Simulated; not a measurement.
The slice is one period of a {100} plane through atoms; its size isn't given.

Level of theory: PBEsol (plane waves to 420 eV, PAW, scalar-relativistic). Near the nuclei the fields are pseudised (PAW); where an atom keeps semicore shells as valence, they peak there.

```
|@@%%*+=---:::::::::---=+*%%@|
|@%%#*+=--:::::::::::--=+*#%%|
|%%#*+==--:::::::::::--==+*#%|
|#**+==--:::::::::::::--==+**|
|+++==--::::::...::::::--==++|
|====--::::.........::::--===|
|-----::::...........::::----|
|----::::.............::::---|
|--:::::....       ....:::::-|
|::::::....         ....:::::|
|::::::...           ...:::::|
|::::::...           ...:::::|
|:::::....           ....::::|
|:::::....           ....::::|
|:::::....           ....::::|
|::::::...           ...:::::|
|::::::...           ...:::::|
|::::::....         ....:::::|
|--:::::....       ....:::::-|
|----::::.............::::---|
|-----::::...........::::----|
|====--::::.........::::--===|
|+++==--::::::...::::::--==++|
|#**+==--:::::::::::::--==+**|
|%%#*+==--:::::::::::--==+*#%|
|@%%#*+=--:::::::::::--=+*#%%|
|@@%%*+=---:::::::::---=+*%%@|
|@@@%#+=---:::::::::---=+#%@@|
```
Scale: ten equal steps from -1.40 (start of ' ') to 1.72 (end of '@'), in the order ' .:-=+*#%@'. Values: log₁₀ of the valence density in e/Å³. The map has 28 points along u (one character each, u = 0 at the left) and 28 along v (v = 0 in the bottom row). The scale is logarithmic, as a density can span decades between atoms and voids.

```
|xxxx023444679999976444320xxx|
|xxx01234446789998764443210xx|
|xx0013344456788876544433100x|
|0011234334556676655433432110|
|1223343333445555544333343322|
|3333433333333333333333334333|
|4444333322222222222223333444|
|4444333222111111111222333444|
|4444433221110000011122334444|
|6665543211000000000112345566|
|8776543211000000000112345677|
|9987653210000000000012356789|
|9998653210000000000012356899|
|9998753210000000000012357899|
|9998653210000000000012356899|
|9987653210000000000012356789|
|8776543211000000000112345677|
|6665543211000000000112345566|
|4444433221110000011122334444|
|4444333222111111111222333444|
|4444333322222222222223333444|
|3333433333333333333333334333|
|1223343333445555544333343322|
|0011234334556676655433432110|
|xx0013344456788876544433100x|
|xxx01234446789998764443210xx|
|xxxx023444679999976444320xxx|
|xxxx013444689999986444310xxx|
```
Scale: ten equal steps from 0.02 (start of '0') to 0.50 (end of '9'), in the order '0123456789'. Values: electron localisation function (ELF). The map has 28 points along u (one character each, u = 0 at the left) and 28 along v (v = 0 in the bottom row). Points within 0.4 Å of a nucleus are blanked (x), as the pseudised field means little there.

Question: Which relaxed crystal do these maps come from?
A. BAs (zinc blende)
B. hypothetical PbTe (zinc blende)
C. GaN (zinc blende)

Answer: C, GaN (zinc blende). Atoms on the slice: Ga at (0.00, 0.00)

All were relaxed with their symmetry unable to fall. PbTe was placed on the zincblende prototype; in this space group it isn't among the measured cells at hand, so it is a hypothetical phase, unless it forms under other conditions; the measured ambient cells at hand have space group No. 225. Spin-orbit coupling is left out.
